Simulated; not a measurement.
**From a trial cell to the properties of PaOs₂ (MoSi2-type structure)**

Computed with an electronic-structure code (plane waves, PAW, 420 eV cutoff): PBEsol, scalar-relativistic, collinear spin, 12×12×12 k-mesh, Gaussian smearing of 0.05 eV. The datasets are the program's generated set soft_2.

The start was a prototype's sites filled with these elements, not a measured cell.

Starting cell:

```cif
data_structure
_symmetry_space_group_name_H-M 'P 1'
_symmetry_Int_Tables_number 1
_cell_length_a 5.1652
_cell_length_b 5.1652
_cell_length_c 5.1652
_cell_angle_alpha 138.565
_cell_angle_beta 138.565
_cell_angle_gamma 60.039
_cell_volume 59.73
loop_
_atom_site_label
_atom_site_type_symbol
_atom_site_fract_x
_atom_site_fract_y
_atom_site_fract_z
_atom_site_occupancy
Pa1 Pa 0.00000 0.00000 0.00000 1
Os1 Os 0.33530 0.33530 0.00000 1
Os2 Os 0.66470 0.66470 0.00000 1
```

Starting moments (μB, in the order of the atoms): 2.0, 0.0, 0.0.

The first steps of the search for zero pressure:

```tsv
run	level	k-mesh	kind	V (Å³/atom)	P (GPa)	gap on the mesh (eV)
1	PBEsol	8×8×8	fixed cell	19.91	-21.2	metal
```

In a fixed cell the atoms aren't relaxed, so its pressure can be far from that of the relaxed cell at the same volume.

Question: At which volume does PBEsol reach zero pressure?

Answer: 18.09 Å³/atom, about 9.2 % under the start.

The steps that followed:

```tsv
run	level	k-mesh	kind	V (Å³/atom)	P (GPa)	E − E(final) (meV/atom)	gap on the mesh (eV)
2	PBEsol	8×8×8	shape and atoms relaxed, volume fixed	19.91	-11.9	–	metal
3	PBEsol	8×8×8	shape and atoms relaxed, volume fixed	18.91	-6.9	–	metal
4	PBEsol	8×8×8	shape and atoms relaxed, volume fixed	17.97	1.2	–	metal
5	PBEsol	8×8×8	shape and atoms relaxed, volume fixed	18.10	0.0	–	metal
6	PBEsol	12×12×12	shape and atoms relaxed, volume fixed	18.10	-0.1	0.0	metal
7	PBEsol	12×12×12	shape and atoms relaxed, volume fixed	18.02	0.6	0.1	metal
8	PBEsol	12×12×12	shape and atoms relaxed, volume fixed	18.09	0.0	0.0	metal
```

The final structure (symmetry read at 0.01 Å). Symmetry: I4/mmm, No. 139, tetragonal system. The conventional cell has a = 3.660 Å, b = 3.660 Å, c = 8.102 Å, α = 90.00°, β = 90.00°, γ = 90.00°. Pa (site symmetry 4/mmm) has 2 Os at 2.49 Å as nearest neighbours. Around Os (site symmetry 4mm) lie 1 Pa at 2.49 Å and 4 Os at 2.75 Å. (Neighbours are counted to 15 % beyond the shortest distance.)

```tsv
atom	site	symmetry	x	y	z
Pa	2a	4/mmm	0.0000	0.0000	0.0000
Os	4e	4mm	0.0000	0.0000	0.3075
```

At the final geometry the gap, band path included, is zero (metallic) and no site carries a moment. Against the elements' standard states, run alike and uncorrected, the formation energy is 0.23 eV/atom, so this structure is unstable against them at this level. The runs in the table took roughly 13 core-minutes.

**Why it comes out so.**

The calculation's cell holds 45 valence electrons, an odd number. Without magnetic order each band takes two, so one stays part-filled and the crystal must be a metal. (Only strong correlation, outside this picture, could make a Mott insulator of it.)

Scalar-relativistic only: spin–orbit splittings of the heavy atoms' levels are missing. The starting moments died out; a magnetic state reached from other starts isn't excluded.
